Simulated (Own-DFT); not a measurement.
# A change of arrangement and its cost: C36Si36, 72 atoms

The numbers are computed, not measured, by runs of the plane-wave DFT program Own-DFT (in-house, retired, unreviewed) at fixed positions, with no spin and no spin-orbit coupling.

Settings: PBE; PseudoDojo norm-conserving scalar-relativistic files; cutoff 42 hartree; 4 x 4 x 3 k mesh centred on Gamma; Fermi-Dirac smearing of 0.1 eV.

Limits: forces on such cells passed a denser k mesh, each cell not checked; stress not checked against mesh or cutoff.

All cells hold the same atoms in the same cell, with vectors in Å (9.248, 0.000, 0.000); (-4.624, 8.009, 0.000); (0.000, 0.000, 10.068). u is the rms random offset of the atoms per axis. E is the free energy of the whole cell, counted from the lowest run. The arrangements:

- A: 2H SiC
- B: 4H SiC

| arrangement | u (Å) | E (eV) | P (GPa) |
|---|---|---|---|
| A | 0.0269 | 0.286 | 3.80 |
| A | 0.0305 | 1.008 | 3.96 |
| A | 0.0316 | 1.086 | 4.01 |
| A | 0.0576 | 7.269 | 6.17 |
| A | 0.0610 | 8.759 | 6.59 |
| A | 0.0610 | 9.019 | 6.59 |
| B | 0.0275 | 0.000 | 3.63 |
| B | 0.0297 | 0.347 | 3.76 |
| B | 0.0308 | 0.415 | 3.72 |
| B | 0.0606 | 8.280 | 6.76 |
| B | 0.0615 | 8.103 | 6.32 |
| B | 0.0627 | 8.997 | 6.36 |

Question: which arrangement lies lowest after the energy of the random moves is removed?

## Worked answer

Fit E = a + b u², with one b for all and one a for each arrangement, and with residuals divided by u², since the noise grows with the moves. Then b = 2795 eV/Å², the scatter at u = 0.04 Å is 0.13 eV, and against A:

- B: -0.46 ± 0.05 eV (lower)

The cells share one lattice and weren't relaxed, which can shift such small differences either way.
